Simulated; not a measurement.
An unnamed-code run. Input:

Unnamed-code input:
```yaml
crystal:
  lattice:
    - [4.672320156, 0.0, 0.0]
    - [0.0, 4.672320156, 0.0]
    - [0.0, 0.0, 4.672320156]
  atoms:
    - { symbol: Si, position: [0.1579058998, 0.3420941002, 0.6579058998] }
    - { symbol: Si, position: [0.3420941002, 0.6579058998, 0.1579058998] }
    - { symbol: Si, position: [0.6579058998, 0.1579058998, 0.3420941002] }
    - { symbol: Si, position: [0.8420941002, 0.8420941002, 0.8420941002] }
    - { symbol: Rh, position: [0.847054458, 0.652945542, 0.347054458] }
    - { symbol: Rh, position: [0.652945542, 0.347054458, 0.847054458] }
    - { symbol: Rh, position: [0.347054458, 0.847054458, 0.652945542] }
    - { symbol: Rh, position: [0.152945542, 0.152945542, 0.152945542] }
kpoints:
  mp_grid: { grid: [9, 9, 9] }
basis: { xc_grid: 2 }
hamiltonian:
  xc: pbesol
  pseudopotentials: { kind: paw }
scf:
  occupations: { method: gaussian, width: 0.05 }
relax:
  f_tol: 0.002
  max_steps: 60
  cell: { stress_tol: 0.015 }
output: { eigenvalues: true }
```

Output (shortened):

```
Relaxation: its limit of steps is 60 (relax.max_steps)
Pseudopotentials: kind: paw
Pseudopotential: Si, paw, valence charge 4
Pseudopotential: Rh, paw, valence charge 17
Functional definition: PBEsol
Crystal: 8 atoms, lattice volume = 101.999 Å³
Basis set: ecut = 420 eV, 1935 PW (Γ), exchange–correlation on 64×64×64 points (8 copies of the dense FFT grid, shifted against one another)
Bands: 51, of which v1, the nominal top of the filled ones, is band 42 counted from 1 (41 counted from 0)
Symmetry: 12 space group operations
Space group: P213 (ITA 198), of the structure as read, at distance tolerance 4.7e-5 Å
k-points: 45 of 729 (time reversal used)
PAW frozen core: Si, regenerated for the run's functional, and the local potential with it
PAW frozen core: Rh, regenerated for the run's functional, and the local potential with it
Initial wavefunctions: pseudopotential atomic-orbital guess
Eigensolver: davidson
Functional: x = pbesol(κ = 0.804, μ = 0.12345679012345678), c = pbesol(β = 0.046)
all-band conjugate gradients solve this SCF's bands
SCF 1 converged in 6 iterations: F = -27848.034775 eV  dr2 = 1.63e-8
relax step   1: F+E_penalty+E_count = -27848.03477492 eV  Δ(F+E_penalty+E_count) = +0.000e0 eV  max|allowed force component| = 9.057e-3 eV/Å  Δτ_max = 0.0000 Å  P = -0.003 GPa  Ω = 101.999 Å³  (6 SCF iters, dr2 threshold 1.00e-7 eV, accepted)
density extrapolation: transplant  |δρ|_rms = 4.819e-2 e/Å³  SAD shift = 2.724e-3 e/Å³
Crystal: 8 atoms, lattice volume = 101.997 Å³
Initial density: handed on by an earlier stage of this run
Initial wavefunctions: those handed on with the density
SCF 2 converged in 6 iterations: F = -27848.034824 eV  dr2 = 1.35e-11
relax step   2: F+E_penalty+E_count = -27848.03482404 eV  Δ(F+E_penalty+E_count) = -4.912e-5 eV  max|allowed force component| = 6.585e-3 eV/Å  Δτ_max = 0.0008 Å  P = +0.007 GPa  Ω = 101.997 Å³  energy of the carried Pulay correction = +1.287e-6 eV  (6 SCF …
density extrapolation: transplant  |δρ|_rms = 4.818e-2 e/Å³  SAD shift = 7.667e-3 e/Å³
Crystal: 8 atoms, lattice volume = 102.026 Å³
SCF 3 converged in 6 iterations: F = -27848.034859 eV  dr2 = 1.04e-10
relax step   3: F+E_penalty+E_count = -27848.03485928 eV  Δ(F+E_penalty+E_count) = -3.525e-5 eV  max|allowed force component| = 3.912e-4 eV/Å  Δτ_max = 0.0024 Å  P = -0.046 GPa  Ω = 102.026 Å³  energy of the carried Pulay correction = -1.190e-5 eV  (6 SCF …
density extrapolation: transplant  |δρ|_rms = 4.815e-2 e/Å³  SAD shift = 7.042e-4 e/Å³
Crystal: 8 atoms, lattice volume = 101.975 Å³
SCF 4 converged in 6 iterations: F = -27848.034877 eV  dr2 = 5.53e-13
relax step   4: F+E_penalty+E_count = -27848.03487693 eV  Δ(F+E_penalty+E_count) = -1.764e-5 eV  max|allowed force component| = 8.766e-4 eV/Å  Δτ_max = 0.0001 Å  P = +0.079 GPa  Ω = 101.975 Å³  energy of the carried Pulay correction = +1.116e-5 eV  (6 SCF …
density extrapolation: transplant  |δρ|_rms = 4.818e-2 e/Å³  SAD shift = 7.954e-4 e/Å³
Crystal: 8 atoms, lattice volume = 102.006 Å³
SCF 5 converged in 6 iterations: F = -27848.034871 eV  dr2 = 1.55e-12
relax step   5: F+E_penalty+E_count = -27848.03487124 eV  Δ(F+E_penalty+E_count) = -1.196e-5 eV  max|allowed force component| = 8.823e-6 eV/Å  Δτ_max = 0.0001 Å  P =  0.000 GPa  Ω = 102.006 Å³  energy of the carried Pulay correction = -3.008e-6 eV  (6 SCF iters, accepted)
Crystal: 8 atoms, lattice volume = 102.006 Å³
Initial wavefunctions: pseudopotential atomic-orbital guess (no wavefunctions were taken with the density)
SCF 6 converged in 13 iterations: F = -27848.034871 eV  dr2 = 8.79e-17
relax step   6: F+E_penalty+E_count = -27848.03487124 eV  Δ(F+E_penalty+E_count) = +1.455e-11 eV  max|allowed force component| = 8.891e-6 eV/Å  Δτ_max = 0.0000 Å  P =  0.000 GPa  Ω = 102.006 Å³  stress off target by 8.56e-5 GPa  SCF on the basis re-selected …
SCF converged after 13 iterations
Stability not checked: this state was not tested for a lower state beside it, because too few of the mixer's solves of this state at the end of the SCF gave a …
Free energy (F): -27848.034871 eV
Harris-Foulkes:  -27848.034871 eV  (|F-HF|=1.46e-11)
Internal energy: -27848.033925 eV  (E = F + TS)
E sigma→0 (E₀):  -27848.034398 eV
Entropy (-TS):   -0.000946 eV (-0.118 meV/atom)
Fermi energy:    18.453480 eV
--- Per-component energies (eV) ---
  E_band       = -434.729168
  E_kinetic    = 2487.418364
  E_local      = -8370.295456  (includes V_loc(G=0)·N_el)
  E_nonlocal   = 1523.374765
  E_hartree    = 3171.585422
  E_xc         = -1114.524650
  E_vxc        = -1317.141640  (∫ρ·V_xc dr)
  E_paw        = -16093.684845  (= ΣΔE_a)
  E_vpaw       = -1101.259328  (= ΣTr[D̂ρ^β])
  E_aug_tail   = 0.003286  (compensation charges beyond the density's cutoff)
  E_ewald      = -9453.141851
  E_core_change = 1.231041  (= ΣΔE_core)
  E_smearing   = -0.000946  (= −TS)
  E_closure    = 0.000000  (closes the sum)
  Σ components = -27848.034871   (vs F -27848.034871, Δ=0.00e0)
--- Forces (eV/Å), atoms counted from 1 ---
  atom   1  Si    -0.00000679     0.00000679    -0.00000679
  atom   2  Si     0.00000679    -0.00000679    -0.00000679
  atom   3  Si    -0.00000679    -0.00000679     0.00000679
  atom   4  Si     0.00000679     0.00000679     0.00000679
  atom   5  Rh    -0.00000889     0.00000889    -0.00000889
  atom   6  Rh     0.00000889    -0.00000889    -0.00000889
  atom   7  Rh    -0.00000889    -0.00000889     0.00000889
  atom   8  Rh     0.00000889     0.00000889     0.00000889
  max |Σ_I F_I| component: 7.52e-17 eV/Å
--- Stress (GPa, compression-positive) ---
       -0.000086       0.000000       0.000000
        0.000000      -0.000086       0.000000
        0.000000       0.000000      -0.000086
  P = ⅓ Tr σ = -0.0001 GPa (-0.001 kbar)
  The stress holds the Pulay correction. Without it, at fixed plane waves, as pw.x and ABINIT print it: P = -0.0730 GPa
  The stress includes an estimate of the error left by incomplete SCF convergence (largest component  0.0000 GPa; it does not cover the PAW one-centre terms).
--- Band table (eV; the first three rows and the last of 45) ---
  k-point 0: bands = ["-60.2854", "-60.2535", "-60.2535", "-60.2535", "-28.3427", "-28.3427", "-28.3427", "-28.2896", "-28.2896", "-28.2896", "-28.2130", "-28.1894", "-28.1894", "-28.1387", "-28.1387", "-28.1387", "5.4496", "9.6114", "9.6114", "9.6114", …
  k-point 1: bands = ["-60.2847", "-60.2568", "-60.2533", "-60.2513", "-28.3524", "-28.3442", "-28.3302", "-28.3058", "-28.2934", "-28.2693", "-28.2157", "-28.1883", "-28.1859", "-28.1411", "-28.1408", "-28.1379", "5.5386", "9.2123", "9.6444", "9.9308", …
  k-point 2: bands = ["-60.2825", "-60.2608", "-60.2526", "-60.2500", "-28.3581", "-28.3480", "-28.3249", "-28.3071", "-28.3029", "-28.2475", "-28.2237", "-28.1859", "-28.1772", "-28.1465", "-28.1447", "-28.1390", "5.8009", "8.7021", "9.7386", "10.1772", …
  k-point 44: bands = ["-60.2641", "-60.2635", "-60.2593", "-60.2589", "-28.3566", "-28.3550", "-28.3434", "-28.3412", "-28.2510", "-28.2465", "-28.2275", "-28.2227", "-28.1475", "-28.1449", "-28.1384", "-28.1360", "8.7139", "8.8563", "9.1812", "9.2977", …
  band table: 51 of 51 bands, residual norms ≤ 1.0e-3 eV
--- Relaxed structure (5 steps of the walk, 4 accepted, 1 SCFs on fresh bases) ---
  F+E_penalty+E_count = -27848.03487124 eV   max|allowed force component| = 8.891e-6 eV/Å   (the final SCF, on the basis selected at the relaxed cell)
to start a new deck from the relaxed geometry:
  cell:  # Å, volume = 102.0061 Å³
    - [4.672421210709747, 0.0, 0.0]
    - [0.0, 4.672421210709747, 0.0]
    - [0.0, 0.0, 4.672421210709747]
  atoms:
    - { symbol: Si, position: [0.1578591853434422, 0.34214081465655777, 0.6578591853434422] }
    - { symbol: Si, position: [0.34214081465655777, 0.6578591853434422, 0.1578591853434422] }
    - { symbol: Si, position: [0.6578591853434422, 0.1578591853434422, 0.34214081465655777] }
    - { symbol: Si, position: [0.8421408146565579, 0.8421408146565579, 0.8421408146565579] }
    - { symbol: Rh, position: [0.8474378343565022, 0.652562165643498, 0.3474378343565021] }
    - { symbol: Rh, position: [0.652562165643498, 0.3474378343565021, 0.8474378343565022] }
    - { symbol: Rh, position: [0.3474378343565021, 0.8474378343565022, 0.652562165643498] }
    - { symbol: Rh, position: [0.152562165643498, 0.152562165643498, 0.152562165643498] }
```

Cost: about 90 core-seconds (a rough figure) on shared cores.

Space group P2_13. The first step of the workflow began from a Materials Project structure, measured or hypothetical; the Crystallography Open Database copy checked does not list it. COD files the formula under space group No. 14, so this cell is another polymorph or a model. Whether it is the stable phase at ambient conditions was not checked. The PBEsol relaxation kept the symmetry of its start; whether a distortion lowers the energy is not shown. No spin polarisation was allowed. Scalar-relativistic: spin–orbit coupling is off unless named, which matters more the heavier the elements.

Potentials: the later of the program's two PAW sets.

The unnamed code is a plane-wave DFT program.
